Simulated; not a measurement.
## Clamped-ion strain scan in YB$_{2}$Pd$_{2}$C

The calculation used an electronic-structure code, DFT PBE, scalar-relativistic, plane waves, PAW. Settings: plane waves to 420 eV, k-mesh 18×18×18 (Γ-centred), Gaussian smearing 0.15 eV. No spin polarisation. Energies are free energies at this smearing, counted from the undisturbed cell; pressure is positive in compression.

The undisturbed cell (relaxed at this level; it needn't be the usual structure):

```xyz
6
Lattice="-1.8881 1.8881 5.3893 1.8881 -1.8881 5.3893 1.8881 1.8881 -5.3893" Properties=species:S:1:pos:R:3 pbc="T T T"
Y     0.0000    0.0000    5.3893
B     0.0000    0.0000    1.4747
B     0.0000    0.0000    9.3038
Pd    0.0000    1.8881    2.6946
Pd    1.8881    0.0000    2.6946
C     0.0000    0.0000    0.0000
```

The cell is strained by ε times the Voigt pattern (0, 1, 0, 0, 0, 0) (xx, yy, zz, yz, xz, xy; engineering shear) with fractional coordinates fixed. The cell is metallic on the mesh throughout.

```tsv
ε	ΔE (meV/atom)
-0.1500	308.3
-0.1125	158.8
-0.0750	65.1
0.0000	0.0
0.0375	12.7
0.1125	97.9
0.1500	160.9
```

Predict the stress summed along the pattern (GPa, tension positive) at each point.

| ε | stress summed along the pattern (GPa, tension positive) |
| --- | --- |
| -0.1500 | -60.74 |
| -0.1125 | -39.83 |
| -0.0750 | -23.37 |
| 0.0000 | -0.05 |
| 0.0375 | 8.16 |
| 0.1125 | 19.22 |
| 0.1500 | 22.60 |

Cost: 7 runs of about 12 core-minutes in all, on Arm Neoverse V1 (shared hosts).